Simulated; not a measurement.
An input:

Input:
```yaml
crystal:
  lattice:
    - [2.0774628849, -7.1395138252, 0.0]
    - [2.0774628849, 7.1395138252, 0.0]
    - [0.0, 0.0, 5.7534146628]
  atoms:
    - { symbol: Ba, position: [0.1439269288, 0.8560730712, 0.25] }
    - { symbol: Ba, position: [0.8560730712, 0.1439269288, 0.75] }
    - { symbol: Mg, position: [0.5914098322, 0.4085901678, 0.75] }
    - { symbol: Mg, position: [0.4085901678, 0.5914098322, 0.25] }
    - { symbol: F, position: [0.6868937981, 0.3131062019, 0.5111836697] }
    - { symbol: F, position: [0.3131062019, 0.6868937981, 0.4888163303] }
    - { symbol: F, position: [0.3131062019, 0.6868937981, 0.0111836697] }
    - { symbol: F, position: [0.6868937981, 0.3131062019, 0.9888163303] }
    - { symbol: F, position: [0.5, 0.5, 0.5] }
    - { symbol: F, position: [0.5, 0.5, 0.0] }
    - { symbol: F, position: [0.0846718771, 0.9153281229, 0.75] }
    - { symbol: F, position: [0.9153281229, 0.0846718771, 0.25] }
kpoints:
  mp_grid: { grid: [7, 7, 5] }
  band_path:
    path:
      - [[0.0, 0.0, 0.0], [-0.5, 0.5, 0.0], [-0.2711674858, 0.7288325142, 0.0]]  # Γ-Y-C_0
      - [[0.2711674858, 0.2711674858, 0.0], [0.0, 0.0, 0.0], [0.0, 0.0, 0.5], [0.2711674858, 0.2711674858, 0.5]]  # Σ_0-Γ-Z-A_0
      - [[-0.2711674858, 0.7288325142, 0.5], [-0.5, 0.5, 0.5], [-0.5, 0.5, 0.0]]  # E_0-T-Y
      - [[0.0, 0.0, 0.0], [0.0, 0.5, 0.0], [0.0, 0.5, 0.5], [0.0, 0.0, 0.5], [-0.5, 0.5, 0.5]]  # Γ-S-R-Z-T
      - [VBM, CBM]
    npoints: 10
hamiltonian:
  xc: r2scan
  pseudopotentials: { paw: { folder: ./paw }, kind: paw }
scf:
  n_extra_bands: 24
  convergence: { dr2_threshold: 0.0000000001 }
  occupations: { method: fixed }
checkpoint: { write: static.run }
output:
  forces: true
  stress: true
  eigenvalues: true
  cutoff_correction: 700 eV
  dos:
    e_range: [-15.0, 12.0]
    de: 0.05
    nscf_kmesh: { grid: [11, 11, 8] }
    projected: { site_lists: { cell: [Ba, F, Mg] } }
```

Question: How many symmetry operations and irreducible k-points will the run report?

Answer: 8 operations, 48 of 245 k-points.

Question: With a cutoff of 500 eV, how many plane waves at Γ?

Answer: 4305.

It took very roughly 5 core-minutes on shared server cores.

Space group Cmcm. The workflow started from a Materials Project entry (that database holds measured and hypothetical structures alike); the Crystallography Open Database copy checked does not list it. COD files the formula under space group No. 36, so this cell is another polymorph or a model. Its standing as an ambient phase is unchecked. The cell was relaxed with r²SCAN under the symmetry of its start; whether a distortion lowers the energy is not shown. Spin–orbit coupling is left out wherever it is not named.

Potentials: the earlier of the program's two PAW sets. The files were generated under PBE; for other functionals the program regenerates the frozen cores, and for LDA and PBEsol the local potential too.

The program is a plane-wave DFT code.
